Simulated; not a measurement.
SrZrO3:
```xyz
10
Lattice="2.9028 1.6760 4.7083 -2.9028 1.6760 4.7083 0.0000 -3.3519 4.7083" Properties=species:S:1:pos:R:3 pbc="T T T"
Sr     0.0000     0.0000     3.7693
Sr     0.0000     0.0000    10.8318
Zr     0.0000     0.0000     0.1636
Zr     0.0000     0.0000     7.2261
O      1.6368     0.4751     5.9883
O     -1.2298     1.1800     5.9883
O     -0.4070    -1.6551     5.9883
O      0.4070     1.6968     8.3424
O     -1.6730    -0.4960     8.3424
O      1.2660    -1.2009     8.3424
```

x, y and z are the axes in which the lattice vectors are written.

### Question
Give the high-frequency dielectric tensor and the Born effective charge tensors of the independent atoms from DFPT, PBEsol in a plane-wave PAW code.

### Answer

ε∞:
```
4.70  0.00  0.00
0.00  4.70  0.00
0.00  0.00  4.55
```
Z* of atom 1 (Sr), rows: field, columns: displacement, in e:
```
 2.56  -0.03   0.00
 0.03   2.56   0.00
 0.00   0.00   2.37
```
Z* of atom 3 (Zr), rows: field, columns: displacement, in e:
```
 6.00   0.46   0.00
-0.46   6.00   0.00
 0.00   0.00   5.74
```
Z* of atom 5 (O), rows: field, columns: displacement, in e:
```
-3.26  -0.76   1.12
-0.75  -2.45   0.69
 1.17   0.73  -2.70
```

Space group R3c. The start of the workflow was typed in or built on a structure type; neither database checked (COD, Materials Project) lists it. COD files the formula under space group No. 62, 63, 221, so this cell is another polymorph or a model. Whether it is the stable phase at ambient conditions was not checked. The PBEsol relaxation kept the symmetry of its start; of distortions, only those at the zone centre were tested. The run is not spin-polarised. Scalar-relativistic: spin–orbit coupling is off unless named, which matters more the heavier the elements.

Potentials: the later of the program's two PAW sets.
